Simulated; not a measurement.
The relaxed structure here is a generated cell of GaCuSe2: the first start was made by a random draw of sites in a space group, and the end was not matched to a known phase here, so it may be hypothetical. Known forms of GaCuSe2 include space group No. 122.

One stationary structure of GaCuSe₂. Computed with PBE (plane waves to 420 eV, PAW, scalar-relativistic).

```cif
data_Cu2Ga2Se4
_chemical_formula_sum 'Cu2 Ga2 Se4'
_space_group_name_H-M_alt 'P 1'
_space_group_IT_number 1
_cell_length_a 5.01083
_cell_length_b 5.01083
_cell_length_c 8.51358
_cell_angle_alpha 90.000
_cell_angle_beta 90.000
_cell_angle_gamma 120.000
loop_
_space_group_symop_operation_xyz
  'x, y, z'
loop_
_atom_site_label
_atom_site_type_symbol
_atom_site_fract_x
_atom_site_fract_y
_atom_site_fract_z
_atom_site_occupancy
Cu1 Cu 0.66667 0.33333 0.00000 1
Cu2 Cu 0.33333 0.66667 0.00000 1
Ga1 Ga 0.66667 0.33333 0.27504 1
Ga2 Ga 0.66667 0.33333 0.72496 1
Se1 Se 0.05289 0.72065 0.50000 1
Se2 Se 0.66775 0.94711 0.50000 1
Se3 Se 0.27935 0.33225 0.50000 1
Se4 Se 0.00000 0.00000 0.00000 1
```

**Question.** Find the space group and the Wyckoff positions (tolerance 0.01 Å).

**Answer.** Space group P-6 (No. 174); a = 5.011 Å, b = 5.011 Å, c = 8.514 Å, α = 90.00°, β = 90.00°, γ = 120.00°

```tsv
atom	site	symmetry	x	y	z
Cu	1e	-6..	0.6667	0.3333	0.0000
Cu	1c	-6..	0.3333	0.6667	0.0000
Ga	2i	3..	0.6667	0.3333	0.2750
Se	3k	m..	0.2794	0.3322	0.5000
Se	1a	-6..	0.0000	0.0000	0.0000
```

**Question.** Give the shortest distances between elements (all pairs of elements under 3.6 Å).

**Answer.** Cu–Ga 2.34 Å; Se–Se 2.68 Å; Ga–Se 2.72 Å; Cu–Cu 2.89 Å; Cu–Se 2.89 Å.

| Quantity | Result |
|---|---|
| Volume per atom | 23.14 Å³ |
| Band gap | no gap (metallic) |
| Density of states at the Fermi level | about 0.34 states/eV/atom (0.05 eV Fermi–Dirac broadening, 11×11×6 k-mesh) |

No spin polarisation in the result.

The run could not lose the symmetry of its start, so the end can be a saddle point.
